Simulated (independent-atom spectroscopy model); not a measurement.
Simulated ion backscattering from a thin film (Rutherford cross sections with L'Ecuyer screening, mean atomic weights, no energy loss or resonances); ideal resolution, and atoms about as light as the ion give no peak. Conditions: 2 MeV ⁴He ions, scattering angle 165°.

Q: Which composition gives this spectrum?

```csv
energy (keV),relative intensity
732,5.0
1438,12.2
1803,100.0
```

In this model the signal per atom, relative to the largest, is 0.0144 for the peak at 732, 0.122 for the peak at 1438, 1.00 for the peak at 1803.

A. Eu₂Ti₂O₇
B. Eu₄Ti₃O₁₀
C. Eu₃Ti₂O₇
D. Eu₂Ti₂O₅

A: A. Assignments: 732 O, 1438 Ti, 1803 Eu. Intensity over signal per atom gives O 5.0/0.0144 ≈ 350, Ti 12.2/0.122 ≈ 100, Eu 100.0/1.00 ≈ 100, in the ratio 7 : 2 : 2.
